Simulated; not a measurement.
Nb₂OSTe:
```
Nb2OSTe
1.0
    4.08969     0.00000     0.00000
    0.00000     4.08969     0.00000
    0.00000     0.00000    34.00000
O Nb Te S
1 2 1 1
Direct
  0.00000   0.00000   0.47768
  0.50000   0.00000   0.49381
  0.00000   0.50000   0.49381
  0.50000   0.50000   0.55340
  0.50000   0.50000   0.44660
```
The layer is periodic in x and y and isolated along z.

Relaxed with PBE.

### Question
All from PBE (plane waves, PAW), unless another level is named. Give the electronic character.

### Answer
metallic.

### Question
And the gap with spin–orbit coupling?

### Answer
none.

### Question
Next, the work function?

### Answer
4.19 from the upper, 5.15 eV from the lower vacuum level.

Space group P4mm (V2Se2O-type). The layer was typed in or built on a layer type; whether it exists free-standing was not checked. Symmetry was held in the PBE relaxation; its stability against distortions is not shown here. The workflow began spin-polarised and lost its moments. Scalar-relativistic: spin–orbit coupling is off unless named, which matters more the heavier the elements.

Potentials: the later of the program's two PAW sets.
